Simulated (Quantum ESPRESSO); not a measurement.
Field gradients of Na2MgCl4 from a PBE PAW density (pw.x of a modified build of Quantum ESPRESSO, JTH datasets) with the all-electron reconstruction of Petrilli and co-workers. The input of pw.x:

```
&CONTROL
  calculation = 'scf'
  prefix = 'x'
  pseudo_dir = './pseudo'
  outdir = './out'
  tprnfor = .true.
/
&SYSTEM
  ibrav = 0
  nat = 14
  ntyp = 3
  ecutwfc = 60
  ecutrho = 240
  occupations = 'fixed'
  nbnd = 60
/
&ELECTRONS
  conv_thr = 1e-11
/
ATOMIC_SPECIES
Na 22.990 Na.GGA_PBE-JTH.UPF
Mg 24.305 Mg.GGA_PBE-JTH.UPF
Cl 35.450 Cl.GGA_PBE-JTH.UPF
CELL_PARAMETERS angstrom
    6.888370000000     0.000000000000     0.000000000000
    0.000000000000    11.803410000000     0.000000000000
    0.000000000000     0.000000000000     3.799310000000
ATOMIC_POSITIONS crystal
Na     0.085340000000     0.681520000000     0.500000000000
Na     0.914660000000     0.318480000000     0.500000000000
Na     0.585340000000     0.818480000000     0.500000000000
Na     0.414660000000     0.181520000000     0.500000000000
Mg     0.500000000000     0.500000000000     0.000000000000
Mg    -0.000000000000     0.000000000000     0.000000000000
Cl     0.120100000000     0.196570000000     0.000000000000
Cl     0.879900000000     0.803430000000     0.000000000000
Cl     0.620100000000     0.303430000000     0.000000000000
Cl     0.379900000000     0.696570000000     0.000000000000
Cl     0.237850000000     0.956330000000     0.500000000000
Cl     0.762150000000     0.043670000000     0.500000000000
Cl     0.737850000000     0.543670000000     0.500000000000
Cl     0.262150000000     0.456330000000     0.500000000000
K_POINTS automatic
4 2 6 0 0 0
```
The cell comes from the Materials Project (a computed structure). It is Na2MgCl4 in Pbam; whether this form has been observed was not checked. Stability against distortions was not tested.

Vzz is the sum of three terms, each taken along its main axis: the smooth valence density, the ions (nucleus and frozen core) with the augmentation charges of all other spheres, and the all-electron minus smooth density in the atom's own sphere. The split hangs on the datasets.  Cores are frozen. Against all-electron runs on small test molecules, this scheme's |Vzz| missed by −3 to −9 % on Cl. Na, Mg had no test against all-electron runs. Where η passes 0.9 the sign of Vzz means little.

| site | smooth valence density | ions and other spheres | own sphere | Vzz (a.u.) |
|---|---|---|---|---|
| Mg (atoms 5, 6) | -0.056 | 0.051 | … | … |
| Cl1 (atoms 7, 8, 9, 10) | 0.027 | -0.005 | … | … |
| Cl2 (atoms 11, 12, 13, 14) | -0.026 | -0.004 | … | … |

### Question
Complete the blanks.

### Answer

- Mg (atoms 5, 6), own sphere: -0.089
- Mg (atoms 5, 6), Vzz (a.u.): -0.094
- Cl1 (atoms 7, 8, 9, 10), own sphere: 0.298
- Cl1 (atoms 7, 8, 9, 10), Vzz (a.u.): 0.320
- Cl2 (atoms 11, 12, 13, 14), own sphere: -0.420
- Cl2 (atoms 11, 12, 13, 14), Vzz (a.u.): -0.450
